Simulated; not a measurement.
One crystal and one scan (energy over volume and axial ratio) at two levels, PBE (plane waves to 420 eV, PAW, scalar-relativistic) and PBEsol (plane waves to 420 eV, PAW, scalar-relativistic), each from its own relaxed cell and on its own mesh. The cell shown is that of PBE.

PbS (rock salt)

```
PbS
1.0
    0.00000     3.00459     3.00459
    3.00459     0.00000     3.00459
    3.00459     3.00459     0.00000
Pb S
1 1
Direct
  0.00000   0.00000   0.00000
  0.50000   0.50000   0.50000
```

Two coordinates are scanned: the volume, and the ratio of the stretch along z (the conventional c axis) to the stretch across it. Atoms keep their fractional coordinates.

Energies are smeared free energies. PbS was relaxed with its symmetry unable to fall. Spin-orbit coupling is left out, though Pb is heavy. The relaxation of PbS began in P3_121 and ended in this group. Percentages come from the unrounded values. Both scans cover V/V₀ from 0.960 to 1.040 and (c/a)/(c/a)₀ from 0.960 to 1.040.

Results of PBE:

- Lattice constant a (Å) = 6.009
- Shear modulus C′ = (C11 − C12)/2 (fit, atoms clamped) (GPa) = 54

Q: Estimate the PBEsol values.

A: 
```json
[
 {"quantity": "Lattice constant a (Å)", "PBEsol": "5.903", "PBE − PBEsol": "+0.106 (+1.8 %)"},
 {"quantity": "Shear modulus C′ = (C11 − C12)/2 (fit, atoms clamped) (GPa)", "PBEsol": "66", "PBE − PBEsol": "-12 (-18 %)"}
]
```

PBE gives the higher value for: lattice constant a. PBE gives the lower value for: shear modulus C′. Neither level is exact: the differences show how much the result hangs on the functional.

(Under strain, the slope of the energy per volume gives the stress and its curvature an elastic modulus.)
